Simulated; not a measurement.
HfNI (R-3m) from a database structure, relaxed with r2SCAN+rVV10, was run under altered settings. All numbers are computed, without spin polarisation but where a row says otherwise.

```xyz
6
Lattice="1.8439 1.0646 10.4917 -1.8439 1.0646 10.4917 0.0000 -2.1291 10.4917" Properties=species:S:1:pos:R:3 pbc="T T T"
Hf    0.0000    0.0000   24.9647
Hf    0.0000    0.0000    6.5104
I     0.0000    0.0000   12.2788
I     0.0000    0.0000   19.1963
N     0.0000    0.0000    4.3806
N     0.0000    0.0000   27.0945
```

The base run's other keys:
```yaml
kpoints:
  mp_grid: { grid: [4, 4, 4] }
hamiltonian:
  xc: hse06
scf:
  occupations: { method: fixed }
  n_extra_bands: 5
```

It takes 23 iterations with 2381 plane waves at 420 eV and 13 k points, and leaves a mean stress of +0.90 GPa. The gap over this mesh is 2.297 eV. It ran on 4 threads of Arm Neoverse N1 (shared host).

Outcomes, with energy and stress as changes against the base:
```
                                 setting    outcome  ΔF (meV/atom)  Δ mean stress (GPa)  gap on the mesh (eV)  iterations  wall time
PBE hybrid, exx coeff 0.4, omega 0.5 1/Å  converged              –                 -0.3                 2.067          29      110 s
            hamiltonian.dispersion: d3bj  converged           -444                 -3.5                 2.297          23       92 s
```
A dash marks a value that wasn't obtained or can't be compared. Stress is positive in compression. The base took 99 s.

- PBE hybrid, exx coeff 0.4, omega 0.5 1/Å. That is 40 % exact exchange, screened with ω = 0.5 1/Å, against HSE06's 25 % screened at 0.208 1/Å. The mean stress moves by -0.3 GPa and the gap on the mesh by -0.230 eV (to 2.067). Totals of different functionals aren't comparable.
- hamiltonian.dispersion: d3bj. The free energy moves by -444 meV an atom, the mean stress by -3.5 GPa and the gap on the mesh by 0.000 eV (to 2.297). A pairwise correction adds to energy, forces and stress and leaves the bands alone.

No spin-orbit coupling is included; it can move band edges with weight on the heavy atoms by tenths of an eV.

The program warns that its thresholds are loose for a hybrid's stress.
